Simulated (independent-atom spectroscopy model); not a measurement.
# X-ray reflectivity of WO₃ / Ru / InP

Calculated: specular X-ray reflectivity by Parratt recursion with Névot-Croce roughness and Henke factors; no beam divergence or background; θ is the grazing angle of incidence, not 2θ. Photon energy 10000 eV; layers from the top.

```tsv
layer	density (g/cm³)	thickness (nm)	roughness of its top (nm)
WO₃	6.53	4.35	0.25
Ru	11.61	16.2	0.88
InP	4.81	substrate	0.79
```

(θ (°), log₁₀ R): (0.090, -0.01), (0.130, -0.02), (0.170, -0.03), (0.210, -0.04), (0.250, -0.05), (0.290, -0.07), (0.330, -0.13), (0.370, -0.33), (0.410, -1.77), (0.450, -1.71), (0.490, -1.90), (0.530, -2.04), (0.570, -2.46), (0.610, -3.81), (0.650, -2.32), (0.690, -2.19), (0.730, -2.58), (0.770, -3.24), (0.810, -2.71), (0.850, -2.59), (0.890, -2.89), (0.930, -3.55), (0.970, -3.36), (1.010, -3.17), (1.050, -3.42), (1.090, -4.17), (1.130, -4.07), (1.170, -3.79), (1.210, -4.00), (1.250, -4.62), (1.290, -4.34), (1.330, -4.08), (1.370, -4.20), (1.410, -4.50), (1.450, -4.43), (1.490, -4.27), (1.530, -4.33), (1.570, -4.54), (1.610, -4.61), (1.650, -4.54)

The reflectivity stays below one half from 0.37° on. Away from its ends the grid shows 8 minima deeper than 0.02 in log₁₀ R, and log₁₀ R is -4.5 at 1.65°.
